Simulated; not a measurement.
BaHfO3:
```
CELL_PARAMETERS angstrom
      4.15753     0.00000     0.00000
      0.00000     4.15753     0.00000
      0.00000     0.00000     4.15753
ATOMIC_POSITIONS crystal
  Ba 0.50000 0.50000 0.50000
  Hf 0.00000 0.00000 0.00000
  O  0.00000 0.50000 0.00000
  O  0.50000 0.00000 0.00000
  O  0.00000 0.00000 0.50000
```

Relaxed with PBEsol.

Give the optical modes at the zone centre with their infrared activity from DFPT, the unnamed program at the PBEsol level (PAW).

Transverse frequencies, without the LO–TO term; a row sums one degenerate level.

```tsv
ω (cm⁻¹)	degeneracy	IR ((D/Å)²/amu)	activity	symmetry
99	3	20.10	IR	T1u
183	3	72.25	IR	T1u
194	3	0.00	IR-inactive	T2u
524	3	51.16	IR	T1u
```

How high does the top mode go among those that the LO–TO term moves?

681 cm⁻¹ for q along x.

Space group Pm-3m (cubic perovskite). The cell was relaxed with PBEsol under the symmetry of its start. The run is not spin-polarised. Scalar-relativistic: spin–orbit coupling is off unless named, which matters more the heavier the elements.

Potentials: the later of the program's two PAW sets. The files were generated under PBE; for other functionals the program regenerates the frozen cores, and for LDA and PBEsol the local potential too.
